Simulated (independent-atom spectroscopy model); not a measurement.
## X-ray reflectivity of LiNbO₃ / BaTiO₃ / GaAs / CeO₂ / SrTiO₃

Simulated: specular X-ray reflectivity by Parratt recursion with Névot-Croce roughness and Henke factors; no beam divergence or background; θ is the grazing angle of incidence, not 2θ. Photon energy 8047.8 eV; layers from the top.

```
 layer  density (g/cm³)  thickness (nm)  roughness of its top (nm)
LiNbO₃             4.23            15.7                       0.11
BaTiO₃             5.91            1.73                        0.2
  GaAs             5.05            5.87                       0.37
  CeO₂             7.19            24.6                       0.45
SrTiO₃             5.12       substrate                       0.35
```

| θ (°) | log₁₀ R |
| --- | --- |
| 0.07 | -0.01 |
| 0.09 | -0.01 |
| 0.11 | -0.01 |
| 0.13 | -0.02 |
| 0.15 | -0.02 |
| 0.17 | -0.02 |
| 0.19 | -0.03 |
| 0.21 | -0.04 |
| 0.23 | -0.04 |
| 0.25 | -0.06 |
| 0.27 | -0.08 |
| 0.29 | -0.14 |
| 0.31 | -0.37 |
| 0.33 | -1.68 |
| 0.35 | -0.63 |
| 0.37 | -0.76 |
| 0.39 | -1.34 |
| 0.41 | -1.94 |
| 0.43 | -2.17 |
| 0.45 | -1.50 |
| 0.47 | -1.40 |
| 0.49 | -1.60 |
| 0.51 | -1.86 |
| 0.53 | -2.05 |
| 0.55 | -2.61 |
| 0.57 | -3.64 |
| 0.59 | -2.31 |
| 0.61 | -2.06 |
| 0.63 | -2.09 |
| 0.65 | -2.14 |
| 0.67 | -2.11 |
| 0.69 | -2.17 |
| 0.71 | -2.48 |
| 0.73 | -3.24 |
| 0.75 | -3.53 |
| 0.77 | -3.08 |
| 0.79 | -3.13 |
| 0.81 | -3.13 |
| 0.83 | -2.86 |
| 0.85 | -2.75 |
| 0.87 | -2.92 |
| 0.89 | -3.32 |
| 0.91 | -3.24 |
| 0.93 | -2.96 |
| 0.95 | -2.93 |
| 0.97 | -3.09 |
| 0.99 | -3.23 |
| 1.01 | -3.18 |
| 1.03 | -3.23 |
| 1.05 | -3.63 |
| 1.07 | -5.69 |
| 1.09 | -3.86 |
| 1.11 | -3.41 |
| 1.13 | -3.32 |
| 1.15 | -3.30 |
| 1.17 | -3.17 |
| 1.19 | -3.06 |
| 1.21 | -3.10 |
| 1.23 | -3.34 |
| 1.25 | -3.85 |

The reflectivity stays below one half from 0.31° on. Away from its ends the grid shows 9 minima deeper than 0.02 in log₁₀ R, and log₁₀ R is -3.8 at 1.25°.
